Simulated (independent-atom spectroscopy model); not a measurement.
## Microprobe k-ratios of Sc₂In

Material: Sc₂In, density 4.899 g/cm³ (from a DFT-relaxed cell). Simulated microprobe data: single-scattering Monte Carlo (8000 tracks, Dirac elastic cross sections, Joy-Luo stopping), k-ratios against notional pure-element standards, absorption on the way out, no fluorescence or Coster-Kronig feeding. H to Be give no line.

Beam 10 keV at normal incidence, take-off angle 40°.

```
 line  mass share (%)  k-ratio  k / mass fraction  escaping fraction  mean depth (nm)
Sc Kα            43.9    0.461               1.05               0.93              140
In Lα            56.1    0.517               0.92               0.96              150
```

Run: 0.29 s of CPU time on 1 thread of Intel(R) Xeon(R) Processor @ 2.60GHz (shared host), peak memory 0.87 GiB. The time includes the standards where they had not yet been cached.
